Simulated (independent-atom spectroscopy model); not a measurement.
Calculated: specular X-ray reflectivity by Parratt recursion with Névot-Croce roughness and Henke factors; no beam divergence or background; θ is the grazing angle of incidence, not 2θ. Photon energy 8047.8 eV (λ = 1.5406 Å).

Question: A film of AlAs lies on MgO (density 3.58 g/cm³, roughness 0.94 nm). What thickness, density and surface roughness give this curve?

(θ (°), log₁₀ R): (0.080, -0.01), (0.110, -0.01), (0.140, -0.02), (0.170, -0.02), (0.200, -0.03), (0.230, -0.06), (0.260, -0.41), (0.290, -0.83), (0.320, -1.40), (0.350, -1.36), (0.380, -1.94), (0.410, -1.97), (0.440, -1.96), (0.470, -2.37), (0.500, -2.56), (0.530, -2.43), (0.560, -2.64), (0.590, -3.03), (0.620, -2.93), (0.650, -2.92), (0.680, -3.22), (0.710, -3.47), (0.740, -3.31), (0.770, -3.38), (0.800, -3.73), (0.830, -3.84), (0.860, -3.70), (0.890, -3.83), (0.920, -4.18), (0.950, -4.19), (0.980, -4.08), (1.010, -4.26), (1.040, -4.60), (1.070, -4.55), (1.100, -4.47), (1.130, -4.68), (1.160, -4.99), (1.190, -4.91), (1.220, -4.86), (1.250, -5.10), (1.280, -5.39), (1.310, -5.28), (1.340, -5.26), (1.370, -5.52), (1.400, -5.78), (1.430, -5.66), (1.460, -5.67), (1.490, -5.94), (1.520, -6.17), (1.550, -6.05), (1.580, -6.08), (1.610, -6.37), (1.640, -6.58), (1.670, -6.46), (1.700, -6.51), (1.730, -6.81), (1.760, -7.00), (1.790, -6.88), (1.820, -6.95), (1.850, -7.26)

Answer: The curve was made with thickness 36.9 nm, density 3.39 g/cm³ and roughness 0.92 nm. In a fit the fringe spacing fixes the thickness, the fringe contrast the density (the film is lighter than the substrate, whose critical angle can dominate), and the decay at high angle the roughness. Three successive clear minima on this grid, from 1.52° to 1.76°, give λ/(2Δsin θ) ≈ 37 nm without a refraction correction.
